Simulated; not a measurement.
Si (Ia-3), relaxed with PBEsol (plane waves, PAW): a = 6.6033 Å, b = 6.6033 Å, c = 6.6033 Å, α = 90.00°, β = 90.00°, γ = 90.00°.

| Item | Value |
|---|---|
| B₀ by P(V) fit (GPa) | 89.9 |
| K_Hill (GPa) | 90.1 |
| G_Hill (GPa) | 60.6 |
| highest Γ mode, no LO–TO term (cm⁻¹) | 456 |
| Θ_D (K) | 608 |

Q: The same phase is relaxed and computed with r²SCAN in the same code. What are the cell and these values now?

A: a = b = c = 6.6474 Å, α = β = γ = 90.00°.

B₀ by P(V) fit (GPa): 91.4
K_Hill (GPa): 91.2
G_Hill (GPa): 73.7
highest Γ mode, no LO–TO term (cm⁻¹): 454
Θ_D (K): 670

Not the usual ambient phase: Si, Ia-3 (Si on 16c). All cells were relaxed under the symmetry of their starts (and spin orders); stability against distortions was not tested throughout.

Potentials: the later of the program's two PAW sets.

The program is a plane-wave DFT code.
